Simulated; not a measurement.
The relaxed structure here is a generated cell of Be: the first start was made by placing the elements on the sites of a structure type, and the end was not matched to a known phase here, so it may be hypothetical. Known forms of Be include space group No. 194.

A relaxed structure of Be. Computed with r2SCAN (plane waves to 500 eV, PAW, scalar-relativistic).

```cif
data_Be4
_chemical_formula_sum 'Be4'
_space_group_name_H-M_alt 'P 1'
_space_group_IT_number 1
_cell_length_a 4.29132
_cell_length_b 4.29132
_cell_length_c 3.50491
_cell_angle_alpha 90.000
_cell_angle_beta 90.000
_cell_angle_gamma 150.204
loop_
_space_group_symop_operation_xyz
  'x, y, z'
loop_
_atom_site_label
_atom_site_type_symbol
_atom_site_fract_x
_atom_site_fract_y
_atom_site_fract_z
_atom_site_occupancy
Be1 Be 0.43465 0.56535 0.25000 1
Be2 Be 0.82999 0.17001 0.75000 1
Be3 Be 0.17001 0.82999 0.25000 1
Be4 Be 0.56535 0.43465 0.75000 1
```

Determine the symmetry and give the standard cell with its independent sites.

Space group Cmcm (No. 63); a = 2.2066 Å, b = 8.2941 Å, c = 3.5049 Å, α = β = γ = 90.00°

```json
[
 {"atom": "Be", "site": "4c", "symmetry": "m2m", "x": "0.0000", "y": "0.5653", "z": "0.2500"},
 {"atom": "Be", "site": "4c", "symmetry": "m2m", "x": "0.0000", "y": "0.1700", "z": "0.7500"}
]
```

Give the shortest distances between elements (the closest pairs, up to four, under 3.6 Å).

Be–Be 2.06 Å.

| Quantity | Result |
|---|---|
| Volume per atom | 8.02 Å³ |
| Density | 1.87 g/cm³ |
| Band gap | no gap (metallic) |
| Density of states at the Fermi level | about 0.14 states/eV/atom (0.05 eV Fermi–Dirac broadening, 22×22×13 k-mesh) |

No spin polarisation in the result.

The run could not lose the symmetry of its start: the end is stationary, and may be a saddle point rather than a minimum.

It was reached from a disturbed copy of a Fmmm (No. 69) cell, against which it lies -0.23 eV/atom.
